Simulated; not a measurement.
LiF:
```cif
data_F4Li4
_chemical_formula_sum 'Li4 F4'
_space_group_name_H-M_alt 'Fm-3m'
_space_group_IT_number 225
_space_group_name_Hall '-F 4 2 3'
_cell_length_a 4.00657
_cell_length_b 4.00657
_cell_length_c 4.00657
_cell_angle_alpha 90.000
_cell_angle_beta 90.000
_cell_angle_gamma 90.000
loop_
_atom_site_label
_atom_site_type_symbol
_atom_site_symmetry_multiplicity
_atom_site_Wyckoff_symbol
_atom_site_fract_x
_atom_site_fract_y
_atom_site_fract_z
_atom_site_occupancy
Li1 Li 4 a 0.00000 0.00000 0.00000 1
F1 F 4 b 0.50000 0.50000 0.50000 1
```
(The calculation used a cell of 2 atoms; values per cell refer to that cell.)

Relaxed with PBEsol.

Question: Decompose the optical modes at the zone centre into irreducible representations, and say which are infrared and Raman allowed.

Answer: Point group m-3m: Γ_opt = T1u. Infrared: T1u. Raman: none.

Question: Assign frequencies (DFPT, PBEsol (plane waves, PAW); without the LO–TO term).

Answer: T1u 299 cm⁻¹.

Symmetry was held in the PBEsol relaxation; phonons on a q-mesh show no instability.

Potentials: the earlier of the program's two PAW sets. The files were generated under PBE; for other functionals the program regenerates the frozen cores, and for LDA and PBEsol the local potential too.
